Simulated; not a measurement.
## Ta started on a Si site next to a Si vacancy in α-quartz SiO2, 71 atoms, charge 0

These are results of an electronic-structure code, DFT, PBEsol, PAW, plane waves, not measurements.

The input as it was run:

```yaml
crystal:
  lattice:
    - [9.901639, 0.000000, 0.000000]
    - [-4.950819, 8.575071, 0.000000]
    - [0.000000, 0.000000, 10.885880]
  atoms:
    - { symbol: Si, position: [0.231578, 0.998290, 0.166057] }
    - { symbol: Si, position: [0.238545, 0.502513, 0.168245] }
    - { symbol: Si, position: [0.237804, 0.497673, 0.666320] }
    - { symbol: Si, position: [0.733973, 0.999428, 0.166990] }
    - { symbol: Si, position: [0.737049, 0.003850, 0.669604] }
    - { symbol: Si, position: [0.733595, 0.500445, 0.165660] }
    - { symbol: Si, position: [0.732286, 0.492859, 0.666457] }
    - { symbol: Si, position: [0.000379, 0.234393, 0.336382] }
    - { symbol: Si, position: [0.002446, 0.234630, 0.834318] }
    - { symbol: Si, position: [0.000269, 0.733129, 0.331141] }
    - { symbol: Si, position: [0.004589, 0.735834, 0.833752] }
    - { symbol: Si, position: [0.499200, 0.235531, 0.333197] }
    - { symbol: Si, position: [0.500471, 0.237349, 0.835989] }
    - { symbol: Si, position: [0.500954, 0.736030, 0.331381] }
    - { symbol: Si, position: [0.505158, 0.736220, 0.832651] }
    - { symbol: Si, position: [0.266008, 0.264781, 0.996194] }
    - { symbol: Si, position: [0.262255, 0.764285, 0.000268] }
    - { symbol: Si, position: [0.268378, 0.765539, 0.499420] }
    - { symbol: Si, position: [0.768961, 0.270019, 0.002067] }
    - { symbol: Si, position: [0.767122, 0.267471, 0.500760] }
    - { symbol: Si, position: [0.765415, 0.763317, 0.000012] }
    - { symbol: Si, position: [0.764664, 0.762028, 0.500774] }
    - { symbol: Ta, position: [0.267746, 0.264899, 0.501108], spin: 0.375 }
    - { symbol: O, position: [0.205853, 0.133266, 0.105230] }
    - { symbol: O, position: [0.205048, 0.134901, 0.608178], spin: 0.375 }
    - { symbol: O, position: [0.205955, 0.632661, 0.106782] }
    - { symbol: O, position: [0.209617, 0.635044, 0.605591] }
    - { symbol: O, position: [0.708453, 0.133282, 0.106907] }
    - { symbol: O, position: [0.708717, 0.133978, 0.607996] }
    - { symbol: O, position: [0.705555, 0.631428, 0.107064] }
    - { symbol: O, position: [0.708021, 0.633960, 0.605849] }
    - { symbol: O, position: [0.368565, 0.067525, 0.275118] }
    - { symbol: O, position: [0.364036, 0.072671, 0.773471], spin: 0.375 }
    - { symbol: O, position: [0.365152, 0.571062, 0.272715] }
    - { symbol: O, position: [0.366256, 0.571135, 0.774557] }
    - { symbol: O, position: [0.870832, 0.073669, 0.270368] }
    - { symbol: O, position: [0.867857, 0.074642, 0.775267] }
    - { symbol: O, position: [0.866844, 0.572540, 0.272044] }
    - { symbol: O, position: [0.864020, 0.572574, 0.774616] }
    - { symbol: O, position: [0.424780, 0.293905, 0.439940], spin: 0.375 }
    - { symbol: O, position: [0.429936, 0.298991, 0.937840] }
    - { symbol: O, position: [0.429496, 0.792854, 0.441861] }
    - { symbol: O, position: [0.429394, 0.795261, 0.941232] }
    - { symbol: O, position: [0.926790, 0.292629, 0.439546] }
    - { symbol: O, position: [0.925546, 0.289811, 0.938258] }
    - { symbol: O, position: [0.928926, 0.794709, 0.439139] }
    - { symbol: O, position: [0.925477, 0.791636, 0.938788] }
    - { symbol: O, position: [0.134361, 0.211165, 0.393369], spin: 0.375 }
    - { symbol: O, position: [0.131823, 0.206014, 0.893227] }
    - { symbol: O, position: [0.129973, 0.703129, 0.391630] }
    - { symbol: O, position: [0.133115, 0.709432, 0.894272] }
    - { symbol: O, position: [0.632646, 0.206154, 0.390861] }
    - { symbol: O, position: [0.633583, 0.206568, 0.893546] }
    - { symbol: O, position: [0.633535, 0.705822, 0.392147] }
    - { symbol: O, position: [0.634550, 0.706207, 0.893827] }
    - { symbol: O, position: [0.073432, 0.365081, 0.226076] }
    - { symbol: O, position: [0.072005, 0.367238, 0.727001] }
    - { symbol: O, position: [0.075203, 0.866591, 0.225243] }
    - { symbol: O, position: [0.073759, 0.866155, 0.723517], spin: 0.375 }
    - { symbol: O, position: [0.571887, 0.367210, 0.224415] }
    - { symbol: O, position: [0.573704, 0.366203, 0.728626] }
    - { symbol: O, position: [0.570718, 0.868745, 0.224155] }
    - { symbol: O, position: [0.569247, 0.868247, 0.727177] }
    - { symbol: O, position: [0.292545, 0.425097, 0.061114] }
    - { symbol: O, position: [0.293732, 0.429419, 0.557575], spin: 0.375 }
    - { symbol: O, position: [0.292787, 0.925987, 0.061033] }
    - { symbol: O, position: [0.294487, 0.926541, 0.558309], spin: 0.375 }
    - { symbol: O, position: [0.792598, 0.426836, 0.061284] }
    - { symbol: O, position: [0.796097, 0.422197, 0.559066] }
    - { symbol: O, position: [0.794760, 0.927527, 0.061109] }
    - { symbol: O, position: [0.793843, 0.926648, 0.560301] }
  symmetry: { detect: false }
kpoints:
  mp_grid: { grid: [1, 1, 1], shift: [0.25, 0.25, 0.25] }
hamiltonian:
  xc: pbesol
magnetization:
  spin_polarized: true
scf:
  occupations: { method: fermi_dirac, width: 0.01 }
relax:
  f_tol: 0.03
  max_steps: 80
  escape_saddle: false
  adjacent_minimum: "off"
output:
  forces: true
  eigenvalues: true
  populations: true
```

Started with:

```sh
dft run in.yaml --threads 2 --pin off --max-ram 30400MiB --runs-dir r --events-out ev --progress --plain --backend cuda --devices 0, --max-vram 18GiB
```

Output (machine lines and repeated set-up lines are left out; […] marks rows cut from tables):

```
Pseudopotentials: kind: paw
Functional definition: PBEsol
  exchange = pbesol_x
  correlation = pbesol_c
Crystal: 71 atoms, lattice volume = 924.290 Å³
Basis set: ecut = 420 eV, 18049 PW (Γ), exchange–correlation on 144×144×150 points (8 copies of the dense FFT grid, shifted against one another)
Bands: 267, of which v1, the nominal top of the filled ones, is band 195 counted from 1 (194 counted from 0)
Symmetry: 1 space group operations
k-points: 1
Non-local potential: Si, projectors of the file, l = 0: 2, l = 1: 2, l = 2: 2
Non-local potential: Ta, projectors of the file, l = 0: 3, l = 1: 2, l = 2: 2, l = 3: 1
[…]
Initial density: superposition of atomic densities (chi_scale 0.1, normalization cell, long waves kept (reshape's long-wave potential 0.41 eV rms))
Starting moments: Σ|m| = 3 μB on 8 of 71 sites
Initial wavefunctions: pseudopotential atomic-orbital guess
Functional: x = pbesol(κ = 0.804, μ = 0.12345679012345678), c = pbesol(β = 0.046)
SCF iter   1: F=—  HF=-50466.904998 eV  |F-HF|=—  |Δ(HF+E_count)|=         —  Δρ=6.16e-2 (↑5.72e-2 ↓6.16e-2)  dr2=1.21e2  dr2_m=1.65e0  M=3.000 μB ∫|m|=3.170 μB  β_m=0.30  ethr=3.10e-3  ⟨swp⟩=6.0  Hψ=2164  notcnv=0  defer=114
Mixer restart at iter 1: flushing history
[…]
spin=Collinear: Resta preconditioning applied to the charge; magnetization (m = ρ↑ − ρ↓) channel mixes plain (no charge-response kernel on spin).
SCF iter   2: F=—  HF=-50452.570672 eV  |F-HF|=—  |Δ(HF+E_count)|=    1.43e1  Δρ=3.19e-2 (↑2.86e-2 ↓3.19e-2)  dr2=3.10e1  dr2_m=8.55e-1  M=3.000 μB ∫|m|=3.128 μB  β_m=0.43  ethr=3.10e-3  ⟨swp⟩=3.0  Hψ=1009  notcnv=0  defer=135
[…]
SCF 1 converged in 13 iterations: F = -50459.762437 eV  dr2 = 5.16e-6
[…]
relax step   1: F+E_penalty+E_count = -50459.76243714 eV  Δ(F+E_penalty+E_count) = +0.000e0 eV  max|allowed force component| = 1.850e1 eV/Å  Δτ_max = 0.0000 Å  (13 SCF iters, dr2 threshold 2.25e-5 eV, accepted)
Initial density: handed on by an earlier stage of this run
Starting moments: Σ|m| = 3 μB on 8 of 71 sites; this step starts from the density that it was given
Initial wavefunctions: those handed on with the density
[…]
spin=Collinear: Resta preconditioning applied to the charge; magnetization (m = ρ↑ − ρ↓) channel mixes plain (no charge-response kernel on spin).
[…]
relax step   2: F+E_penalty+E_count = -50466.03730746 eV  Δ(F+E_penalty+E_count) = -6.275e0 eV  max|allowed force component| = 3.595e0 eV/Å  Δτ_max = 0.1947 Å  (9 SCF iters, dr2 threshold 1.00e-4 eV, accepted)
[…]
spin=Collinear: Resta preconditioning applied to the charge; magnetization (m = ρ↑ − ρ↓) channel mixes plain (no charge-response kernel on spin).
relax step   3: F+E_penalty+E_count = -50467.10606383 eV  Δ(F+E_penalty+E_count) = -1.069e0 eV  max|allowed force component| = 9.218e-1 eV/Å  Δτ_max = 0.1948 Å  (7 SCF iters, dr2 threshold 1.00e-4 eV, accepted)
[…]
spin=Collinear: Resta preconditioning applied to the charge; magnetization (m = ρ↑ − ρ↓) channel mixes plain (no charge-response kernel on spin).
relax step   4: F+E_penalty+E_count = -50467.41533631 eV  Δ(F+E_penalty+E_count) = -3.093e-1 eV  max|allowed force component| = 3.561e-1 eV/Å  Δτ_max = 0.1960 Å  (7 SCF iters, dr2 threshold 5.31e-5 eV, accepted)
[…]
spin=Collinear: Resta preconditioning applied to the charge; magnetization (m = ρ↑ − ρ↓) channel mixes plain (no charge-response kernel on spin).
Mixer restart at iter 9: flushing history
relax step   5: F+E_penalty+E_count = -50467.58775973 eV  Δ(F+E_penalty+E_count) = -1.724e-1 eV  max|allowed force component| = 2.557e-1 eV/Å  Δτ_max = 0.2000 Å  (11 SCF iters, dr2 threshold 8.34e-6 eV, accepted)
[…]
spin=Collinear: Resta preconditioning applied to the charge; magnetization (m = ρ↑ − ρ↓) channel mixes plain (no charge-response kernel on spin).
relax step   6: F+E_penalty+E_count = -50467.63980955 eV  Δ(F+E_penalty+E_count) = -5.205e-2 eV  max|allowed force component| = 1.662e-1 eV/Å  Δτ_max = 0.1154 Å  (8 SCF iters, dr2 threshold 9.76e-6 eV, accepted)
[…]
spin=Collinear: Resta preconditioning applied to the charge; magnetization (m = ρ↑ − ρ↓) channel mixes plain (no charge-response kernel on spin).
relax step   7: F+E_penalty+E_count = -50467.65682623 eV  Δ(F+E_penalty+E_count) = -1.702e-2 eV  max|allowed force component| = 1.285e-1 eV/Å  Δτ_max = 0.0601 Å  (6 SCF iters, dr2 threshold 1.17e-5 eV, accepted)
[…]
spin=Collinear: Resta preconditioning applied to the charge; magnetization (m = ρ↑ − ρ↓) channel mixes plain (no charge-response kernel on spin).
relax step   8: F+E_penalty+E_count = -50467.64317700 eV  Δ(F+E_penalty+E_count) = +1.365e-2 eV  max|allowed force component| = 1.881e0 eV/Å  Δτ_max = 0.0880 Å  (8 SCF iters, dr2 threshold 6.97e-6 eV, rejected (line search))
[…]
spin=Collinear: Resta preconditioning applied to the charge; magnetization (m = ρ↑ − ρ↓) channel mixes plain (no charge-response kernel on spin).
relax step   9: F+E_penalty+E_count = -50467.68346411 eV  Δ(F+E_penalty+E_count) = -2.664e-2 eV  max|allowed force component| = 1.029e-1 eV/Å  Δτ_max = 0.0429 Å  (10 SCF iters, accepted)
[…]
spin=Collinear: Resta preconditioning applied to the charge; magnetization (m = ρ↑ − ρ↓) channel mixes plain (no charge-response kernel on spin).
relax step  10: F+E_penalty+E_count = -50467.69701163 eV  Δ(F+E_penalty+E_count) = -1.355e-2 eV  max|allowed force component| = 1.126e-1 eV/Å  Δτ_max = 0.1000 Å  (8 SCF iters, dr2 threshold 6.33e-6 eV, accepted)
[…]
spin=Collinear: Resta preconditioning applied to the charge; magnetization (m = ρ↑ − ρ↓) channel mixes plain (no charge-response kernel on spin).
relax step  11: F+E_penalty+E_count = -50467.66443401 eV  Δ(F+E_penalty+E_count) = +3.258e-2 eV  max|allowed force component| = 3.050e-1 eV/Å  Δτ_max = 0.1288 Å  (9 SCF iters, dr2 threshold 8.13e-6 eV, rejected (line search))
[…]
spin=Collinear: Resta preconditioning applied to the charge; magnetization (m = ρ↑ − ρ↓) channel mixes plain (no charge-response kernel on spin).
relax step  12: F+E_penalty+E_count = -50467.70171739 eV  Δ(F+E_penalty+E_count) = -4.706e-3 eV  max|allowed force component| = 5.927e-2 eV/Å  Δτ_max = 0.0370 Å  (11 SCF iters, accepted)
preconditioner: auto → Resta (q_TF=auto, 2.362 Å⁻¹)  ε∞=3.2  [insulator: Δε(μ)=0.378 eV  Ē_g=16.108 eV  σ=0.010 eV  W_gap=1.00  n_scr=212 (ndim 8)  ℏωp=23.8 eV  f_vac=0.114  D(μ)=0.00/eV (n_scr^D=0)  ε∞_Penn≈3.2]
spin=Collinear: Resta preconditioning applied to the charge; magnetization (m = ρ↑ − ρ↓) channel mixes plain (no charge-response kernel on spin).
relax step  13: F+E_penalty+E_count = -50467.70203011 eV  Δ(F+E_penalty+E_count) = -3.127e-4 eV  max|allowed force component| = 4.955e-2 eV/Å  Δτ_max = 0.0124 Å  (6 SCF iters, dr2 threshold 9.73e-7 eV, accepted)
[…]
preconditioner: auto → Resta (q_TF=auto, 2.362 Å⁻¹)  ε∞=3.2  [insulator: Δε(μ)=0.385 eV  Ē_g=16.108 eV  σ=0.010 eV  W_gap=1.00  n_scr=212 (ndim 8)  ℏωp=23.8 eV  f_vac=0.114  D(μ)=0.00/eV (n_scr^D=0)  ε∞_Penn≈3.2]
spin=Collinear: Resta preconditioning applied to the charge; magnetization (m = ρ↑ − ρ↓) channel mixes plain (no charge-response kernel on spin).
[…]
SCF 14 converged in 8 iterations: F = -50467.701099 eV  dr2 = 5.23e-8
relax step  14: F+E_penalty+E_count = -50467.70109901 eV  Δ(F+E_penalty+E_count) = +9.311e-4 eV  max|allowed force component| = 5.125e-2 eV/Å  Δτ_max = 0.0249 Å  (8 SCF iters, rejected (line search))
[…]
spin=Collinear: Resta preconditioning applied to the charge; magnetization (m = ρ↑ − ρ↓) channel mixes plain (no charge-response kernel on spin).
[…]
SCF iter   7: F=—  HF=-50467.702310 eV  |F-HF|=—  |Δ(HF+E_count)|=   6.73e-8  Δρ=3.94e-6 (↑1.08e-6 ↓3.94e-6)  dr2=2.43e-7  dr2_m=2.81e-8  M=3.000 μB ∫|m|=3.137 μB  β_m=0.80  ethr=4.80e-11  ⟨swp⟩=2.0  Hψ=832  notcnv=0  defer=136
SCF iter   8: F=-50467.702310 eV  HF=-50467.702310 eV  |F-HF|=8.15e-9  |Δ(HF+E_count)|=   9.13e-9  Δρ=8.55e-7 (↑5.71e-7 ↓8.55e-7)  dr2=1.67e-8  dr2_m=7.12e-10  M=3.000 μB ∫|m|=3.137 μB  ethr=2.57e-11  ⟨swp⟩=9.0  Hψ=2381  notcnv=0
SCF 15 converged in 8 iterations: F = -50467.702310 eV  dr2 = 1.67e-8
relax step  15: F+E_penalty+E_count = -50467.70230986 eV  Δ(F+E_penalty+E_count) = -2.797e-4 eV  max|allowed force component| = 2.759e-2 eV/Å  Δτ_max = 0.0087 Å  (8 SCF iters, accepted)
SCF converged after 8 iterations
Magnetization: 3.0000 μB (196.0000 up, 193.0000 down)
Absolute magnetization: 3.1398 μB (∫|ρ↑−ρ↓|, with the PAW one-centre terms)
Spin contamination: 0.0119 ħ² per cell (⟨S²⟩ above its minimum at these occupations)
Per-site moments (μB) at R_I (Å): [(1.6788196055896476e-6, 0.6661194512273166), (2.3916142108344002e-5, 0.6664970925956423), (-7.62715512149362e-5, 0.6638467147879678), (-7.572195071315572e-6, 0.668503272013251), (3.682870212185263e-6, 0.6678661054189484), (4.1725355897843556e-5, 0.6647811819736038), (6.77472880950907e-5, 0.6676565232843206), (-1.911830220683642e-5, 0.6655412724323285), (-1.460443
Free energy (F): -50467.702310 eV
Harris-Foulkes:  -50467.702310 eV  (|F-HF|=8.15e-9)
Internal energy: -50467.702310 eV  (E = F + TS)
E sigma→0 (E₀):  -50467.702310 eV
Fermi energy:    3.261436 eV
--- Per-component energies (eV) ---
  E_band       = -1978.059931
  E_kinetic    = 9858.413153
  E_local      = -24747.082883  (includes V_loc(G=0)·N_el)
  E_nonlocal   = 2875.492234
  E_hartree    = 8856.344507
  E_xc         = -4931.560299
  E_vxc        = -5740.316894  (∫ρ·V_xc dr)
  E_paw        = -26607.995224  (= ΣΔE_a)
  E_vpaw       = -1937.375750  (= ΣTr[D̂ρ^β])
  E_aug_tail   = 0.123244  (compensation charges beyond the density's cutoff)
  E_ewald      = -15774.038842
  E_core_change = 2.601800  (= ΣΔE_core)
  E_smearing   = -0.000000  (= −TS)
  E_closure    = -0.000000  (closes the sum)
  Σ components = -50467.702310   (vs F -50467.702310, Δ=0.00e0)
--- Forces (eV/Å), atoms counted from 1 ---
  atom   1  Si     0.00035000     0.00051233     0.00047819
  atom   2  Si    -0.00336348     0.00086686    -0.00036378
[…]
  atom  70  O      0.00143887     0.00080021    -0.00400593
  atom  71  O     -0.00049172    -0.00030828     0.00092836
  max |Σ_I F_I| component: 2.19e-5 eV/Å
--- Band table (eV) ---
  k-point 0 ↑: bands = ["-64.2277", "-31.0674", "-31.0115", "-30.9645", "-16.8057", "-16.6797", "-16.6203", "-16.5822", "-16.5173", "-16.4227", "-16.3824", "-16.2638", "-16.1583", "-16.1185", "-16.0753", "-15.9297", "-15.8449", "-15.8156", "-15.7133", "-15.5603", "-15.5137", "-15.3894", "-15.3417", "-15.3245", "-15.2841", "-15.1057", "-14.9981", "-14.9690", "-14.9370", "-14.9145", "-14.9013", "-14 …
  k-point 0 ↓: bands = ["-64.2168", "-31.0403", "-31.0076", "-30.9443", "-16.7988", "-16.6723", "-16.6153", "-16.5737", "-16.5094", "-16.4120", "-16.3723", "-16.2448", "-16.1428", "-16.1038", "-16.0550", "-15.9154", "-15.8227", "-15.7970", "-15.6792", "-15.5450", "-15.4900", "-15.3796", "-15.3272", "-15.3020", "-15.2664", "-15.0918", "-14.9949", "-14.9647", "-14.9341", "-14.9056", "-14.8962", "-14 …
--- Relaxed structure (15 steps of the walk, 12 accepted, 0 SCFs on fresh bases) ---
  F+E_penalty+E_count = -50467.70230986 eV   max|allowed force component| = 2.759e-2 eV/Å
  atoms:
    - { symbol: Si, position: [0.24151364680179233, 0.9988037829477787, 0.16706186747566337] }
    - { symbol: Si, position: [0.23646227719588198, 0.4985900664182803, 0.16920650683868202] }
    - { symbol: Si, position: [0.23852831398025606, 0.512384144139061, 0.6702678658279336] }
    - { symbol: Si, position: [0.7335654781834833, 0.9976047736529537, 0.16469905369373927] }
    - { symbol: Si, position: [0.7365824304461978, 0.002781934184540843, 0.667800526347324] }
    - { symbol: Si, position: [0.7353878658273445, 0.49878171023896645, 0.15994273000367654] }
    - { symbol: Si, position: [0.7371902256276224, 0.4971067265991401, 0.6607823866071917] }
    - { symbol: Si, position: [0.0009144109689753765, 0.22334006054826705, 0.3372624616415093] }
    - { symbol: Si, position: [0.0015142989844190297, 0.23804114904493198, 0.8331084231111151] }
    - { symbol: Si, position: [-0.005423412002418915, 0.7333974810192567, 0.3305179368727076] }
    - { symbol: Si, position: [0.00569312926737825, 0.7342032201169535, 0.820983949887547] }
    - { symbol: Si, position: [0.5182980741329344, 0.22945805509250375, 0.3270548696061062] }
    - { symbol: Si, position: [0.4915641388761065, 0.2323155248432738, 0.8250409189669194] }
    - { symbol: Si, position: [0.4901300470493054, 0.7468813208903282, 0.3393563745888699] }
    - { symbol: Si, position: [0.5036426098426737, 0.7413874733983803, 0.8351662782375543] }
    - { symbol: Si, position: [0.2687937067979479, 0.2686625803737399, 1.003460591920866] }
    - { symbol: Si, position: [0.26156742121327964, 0.7580661792741642, -0.0018464362872814403] }
    - { symbol: Si, position: [0.24944318124913145, 0.7709451779781865, 0.5057191326009586] }
    - { symbol: Si, position: [0.7574000664428852, 0.2601598448699761, -0.00784303531895744] }
    - { symbol: Si, position: [0.7745983153443021, 0.2650897030790998, 0.4956504426672624] }
    - { symbol: Si, position: [0.7718729924678134, 0.7672110719770524, -0.006508758867746941] }
    - { symbol: Si, position: [0.7577959782798988, 0.7642932356869672, 0.500051386910335] }
    - { symbol: Ta, position: [0.27748135040447375, 0.2530553223033023, 0.5281050827415783] }
    - { symbol: O, position: [0.21991302017166392, 0.13738286329431595, 0.11001526925766962] }
    - { symbol: O, position: [0.23833211435852114, 0.17012032978674532, 0.677880958176702] }
    - { symbol: O, position: [0.1953491575470373, 0.6198176561577593, 0.10112103073047186] }
    - { symbol: O, position: [0.20409770593293852, 0.6427636678422977, 0.6146189047432701] }
    - { symbol: O, position: [0.7071886625742606, 0.12980589177138388, 0.09956120538917693] }
    - { symbol: O, position: [0.7097079313816828, 0.13572532398664125, 0.6043186178822906] }
    - { symbol: O, position: [0.710036165018311, 0.6330718994271293, 0.09890606227986665] }
    - { symbol: O, position: [0.7057927149281733, 0.6300474156856248, 0.604070367225033] }
    - { symbol: O, position: [0.37709451993891785, 0.06921986357739728, 0.2720813830152944] }
    - { symbol: O, position: [0.35827841938592536, 0.06360137772006033, 0.766388309333347] }
    - { symbol: O, position: [0.35759030155366395, 0.5838981438113912, 0.2806501486921826] }
    - { symbol: O, position: [0.36847386101607693, 0.5789478059593413, 0.7773833443627542] }
    - { symbol: O, position: [0.8615179925350536, 0.06864922888007015, 0.27454615394811344] }
    - { symbol: O, position: [0.8693701625789959, 0.07547977752325381, 0.7735062597548523] }
    - { symbol: O, position: [0.8691125813541738, 0.5725184115479357, 0.26446984977102483] }
    - { symbol: O, position: [0.8684150208850304, 0.56644427831993, 0.7684104822425846] }
    - { symbol: O, position: [0.4571535878695423, 0.28089862036183916, 0.4484532324408338] }
    - { symbol: O, position: [0.4237235940975138, 0.2974278357939742, 0.9312582339411981] }
    - { symbol: O, position: [0.4154098730659951, 0.810500512979416, 0.4422839745663183] }
    - { symbol: O, position: [0.4294420638824071, 0.7923912839111729, 0.9461448385698377] }
    - { symbol: O, position: [0.9409398454293949, 0.2951430331056899, 0.44451303750018223] }
    - { symbol: O, position: [0.9208449175096008, 0.30039414687056676, 0.9296404936153626] }
    - { symbol: O, position: [0.9109758014199263, 0.7901187391794314, 0.4282950040743111] }
    - { symbol: O, position: [0.9320378933567712, 0.7952958949226198, 0.9284634954410801] }
    - { symbol: O, position: [0.11618945918047073, 0.17468645645931527, 0.4089008403704942] }
    - { symbol: O, position: [0.12488533394007308, 0.21053249950890263, 0.9090614287475558] }
    - { symbol: O, position: [0.11804803418216012, 0.6960420071939142, 0.39770813236505675] }
    - { symbol: O, position: [0.13746896074445714, 0.7063859439351453, 0.885932495097187] }
    - { symbol: O, position: [0.6576177883239144, 0.20382912530188807, 0.37724750750690766] }
    - { symbol: O, position: [0.6216018489846815, 0.19927398490452855, 0.8884016345803704] }
    - { symbol: O, position: [0.6158187584908106, 0.7103934862776913, 0.40320866638690156] }
    - { symbol: O, position: [0.6398147886341441, 0.7127334859221744, 0.8875373836949739] }
    - { symbol: O, position: [0.08342909129405038, 0.3524421206965593, 0.22976285433076649] }
    - { symbol: O, position: [0.08051758349065471, 0.36611635652157515, 0.7234452376903027] }
    - { symbol: O, position: [0.07907928762181471, 0.8702764734896172, 0.22868252587956073] }
    - { symbol: O, position: [0.06696893806776866, 0.8581087426348804, 0.7041848442144472] }
    - { symbol: O, position: [0.5753680673201305, 0.3658265210473567, 0.2243737206593193] }
    - { symbol: O, position: [0.5727453271751817, 0.3639153433410416, 0.7179918624911649] }
    - { symbol: O, position: [0.5699855235873913, 0.870701791776387, 0.22739512203165324] }
    - { symbol: O, position: [0.5728972873190057, 0.8736554544420854, 0.7285787752939725] }
    - { symbol: O, position: [0.30942133265336047, 0.43264070940452654, 0.06790352369407218] }
    - { symbol: O, position: [0.3053216770138186, 0.45140337983878576, 0.5571860919225129] }
    - { symbol: O, position: [0.29086205517708447, 0.9191865109543389, 0.059737426747981694] }
    - { symbol: O, position: [0.24911655934699306, 0.9259677344822838, 0.5593537483339446] }
    - { symbol: O, position: [0.7868192432810696, 0.4215445656312047, 0.05267470283810359] }
    - { symbol: O, position: [0.7941198270283365, 0.4257676313723654, 0.550762117709425] }
    - { symbol: O, position: [0.7962212295781388, 0.9242235103598162, 0.06064730671495208] }
    - { symbol: O, position: [0.7947285423912249, 0.9269816234105263, 0.5632848376710552] }
--- Löwdin populations: 71 sites ---
  site symbol       q [e]    m [muB]
     0     Si      2.2337    -0.0001
     1     Si      2.2333    -0.0000
[…]
    69      O      6.7719     0.0002
    70      O      6.7742     0.0009
  spilling = 0.012909 (of n_electrons = 389.000000)
```

Absolute energies hang on the potentials; compare differences alone.

Time: 100 s of wall time on one NVIDIA H100 with 2 processor threads, on a host shared with other runs; peak host memory 1.3 GiB.
